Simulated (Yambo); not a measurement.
MgO₂H₂ (space group P-3m1, No. 164); a = 3.142 Å, b = 3.142 Å, c = 4.617 Å, α = 90.00°, β = 90.00°, γ = 120.00°. With the G0W0 scissor the direct gap on the mesh is 7.37 eV. Axes are Cartesian, with cell vectors (Å) (3.14, 0.00, 0.00), (-1.57, 2.72, 0.00), (0.00, 0.00, 4.62).

Question: Can the lowest exciton of this BSE run be trusted, and with what binding energy? (Yambo, LDA bands; 9×9×6 mesh, 6 valence and 3 conduction bands, static screening with 26 bands and a 3 Ry block, scissor 3.04 eV, Tamm-Dancoff.)

Answer: No. The lowest state covers only about 4 of the 486 k points, so the mesh doesn't resolve it: its energy and its distance from the direct gap are mesh artefacts. An extended exciton needs a far denser mesh. The scissor comes from a G0W0 run whose convergence isn't established. 

Geometry of the Materials Project entry, not relaxed at this level.

The distance between layers or molecules is the database entry's, not relaxed here. Functionals without dispersion can leave it too large, which widens gaps and weakens the response across layers: the numbers belong to this cell.
